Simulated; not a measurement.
Here is the system:

RbBr:
```cif
data_BrRb
_chemical_formula_sum 'Rb1 Br1'
_space_group_name_H-M_alt 'P 1'
_space_group_IT_number 1
_cell_length_a 4.71472
_cell_length_b 4.71472
_cell_length_c 4.71472
_cell_angle_alpha 60.000
_cell_angle_beta 60.000
_cell_angle_gamma 60.000
loop_
_space_group_symop_operation_xyz
  'x, y, z'
loop_
_atom_site_label
_atom_site_type_symbol
_atom_site_fract_x
_atom_site_fract_y
_atom_site_fract_z
_atom_site_occupancy
Rb1 Rb 0.00000 0.00000 0.00000 1
Br1 Br 0.50000 0.50000 0.50000 1
```

This is the LDA-relaxed structure.

Task: All from LDA in a plane-wave PAW code, unless another level is named. Predict the electronic dielectric constant ε∞ (DFPT).

Result: 2.73.

Task: And the Born charges (a third of the trace)?

Result: Rb +1.14, Br -1.14 e.

Task: Give the static dielectric constant ε0 (ions relaxed, cell fixed).

Result: 4.85.

Space group Fm-3m (rock salt). The cell was relaxed with LDA under the symmetry of its start; phonons on a q-mesh show no instability. Spin–orbit coupling is left out wherever it is not named.

Potentials: the later of the program's two PAW sets.
